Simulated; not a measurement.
HgSe (zinc blende)

```yaml
crystal:
  lattice:
    - [0.00000, 3.12999, 3.12999]
    - [3.12999, 0.00000, 3.12999]
    - [3.12999, 3.12999, 0.00000]
  atoms:
    - { symbol: Se, position: [0.75000, 0.75000, 0.75000] }
    - { symbol: Hg, position: [0.00000, 0.00000, 0.00000] }
```

The atoms are displaced by Q × the pattern below (from a DFPT mode at Γ, largest move 1; Q in Å), at fixed cell. It is one choice among 3 degenerate patterns.

| atom | x | y | z |
|---|---|---|---|
| Se1 | 0.000 | 0.000 | -1.000 |
| Hg2 | 0.000 | 0.000 | 0.394 |

The numbers are results of PBE (plane waves to 420 eV, PAW, scalar-relativistic), not measurements. k mesh 13×13×13 (Γ-centred), Fermi-Dirac smearing 0.05 eV. Energies are smeared free energies. With partly filled bands, energies and forces of such displacements shift with the k mesh and the smearing. At this level the bands of HgSe touch or barely overlap. HgSe was relaxed with its symmetry unable to fall. Spin-orbit coupling is left out, though Hg is heavy. The relaxed volume of HgSe is well above the measured one; the method has no dispersion term. The zero of ΔE is the undisplaced structure.

Successive frames, forces in eV/Å:

```tsv
frame	ΔE (eV/cell)	F on Se1	F on Hg2
Q = -0.150 Å	0.054	(0.000, 0.000, -0.510)	(0.000, 0.000, 0.510)
Q = -0.120 Å	0.035	(0.000, 0.000, -0.413)	(0.000, 0.000, 0.413)
Q = -0.090 Å	0.020	(0.000, 0.000, -0.313)	(0.000, 0.000, 0.313)
Q = -0.060 Å	0.009	(0.000, 0.000, -0.210)	(0.000, 0.000, 0.210)
```

Q: What are the energy and the forces in the next frame, Q = -0.030 Å?

A: ΔE (eV/cell) = 0.002.

```tsv
atom	Fx	Fy	Fz
Se1	0.000	0.000	-0.106
Hg2	0.000	0.000	0.106
```

(A displaced cell: forces are minus the slopes of the energy, force constants its curvatures, and phonons follow from these.)
